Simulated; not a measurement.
A starting guess for TaC:

```yaml
crystal:
  lattice:
    - [0.00000, 2.21942, 2.21942]
    - [2.21942, 0.00000, 2.21942]
    - [2.21942, 2.21942, 0.00000]
  atoms:
    - { symbol: C, position: [0.00000, 0.00000, 0.00000] }
    - { symbol: Ta, position: [0.50000, 0.50000, 0.50000] }
```

Q: What pressure does PBE in a plane-wave PAW code find here?

A: 8.7 GPa.

Q: Cell and atoms are relaxed under the start's symmetry. What changes?

A: The volume grows by 2.6 % and the energy changes by -7 meV/atom; space group Fm-3m. Structure at the end of this first relaxation, on a coarse k-mesh:
```yaml
crystal:
  lattice:
    - [0.00000, 2.23826, 2.23826]
    - [2.23826, 0.00000, 2.23826]
    - [2.23826, 2.23826, 0.00000]
  atoms:
    - { symbol: C, position: [0.00000, 0.00000, 0.00000] }
    - { symbol: Ta, position: [0.50000, 0.50000, 0.50000] }
```

The cell was relaxed with PBE under the symmetry of its start. No spin polarisation was allowed. Scalar-relativistic: spin–orbit coupling is off unless named, which matters more the heavier the elements.

Potentials: the later of the program's two PAW sets.
